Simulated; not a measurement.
BiOF:
```
BiOF
1.0
    3.69444     0.00000     0.00000
    0.00000     3.69444     0.00000
    0.00000     0.00000     6.08345
Bi O F
2 2 2
Direct
  0.00000   0.50000   0.78794
  0.50000   0.00000   0.21206
  0.00000   0.00000   0.00000
  0.50000   0.50000   0.00000
  0.50000   0.00000   0.65133
  0.00000   0.50000   0.34867
```

Relaxed with LDA. Special points in fractions of this cell's reciprocal vectors: Γ (0.000, 0.000, 0.000); X (0.000, 0.500, 0.000); M (0.500, 0.500, 0.000); Z (0.000, 0.000, 0.500); R (0.000, 0.500, 0.500); A (0.500, 0.500, 0.500).

List the band energies nearest the valence-band maximum at these points for LDA with spin–orbit coupling in a plane-wave PAW code.

In eV from the valence-band maximum; about four levels below and three above (degenerate sets whole), none deeper than 8.9 eV; points with the same levels are listed once.

| k | below | above |
|---|---|---|
| Γ | -1.05 -1.05 -0.48 -0.48 | 3.57 3.57 3.60 3.60 |
| X | -0.25 -0.25 -0.25 -0.25 | 3.86 3.86 3.86 3.86 |
| M | -0.41 -0.41 -0.41 -0.41 | 4.13 4.13 4.13 4.13 |
| Z | -1.04 -1.04 0.00 0.00 | 2.78 2.78 3.81 3.81 |
| R | -0.40 -0.40 -0.40 -0.40 | 3.67 3.67 3.67 3.67 |
| A | -0.41 -0.41 -0.41 -0.41 | 4.06 4.06 4.06 4.06 |

Space group P4/nmm. The first step of the workflow began from a Materials Project structure, measured or hypothetical; the Crystallography Open Database files this formula in space group No. 129, but the cells were not matched. Its standing as an ambient phase is unchecked. The cell was relaxed with LDA under the symmetry of its start; whether a distortion lowers the energy is not shown. A crystal of weakly bound units computed without a dispersion correction: the cell and the soft elastic constants depend strongly on that.

Potentials: the later of the program's two PAW sets.
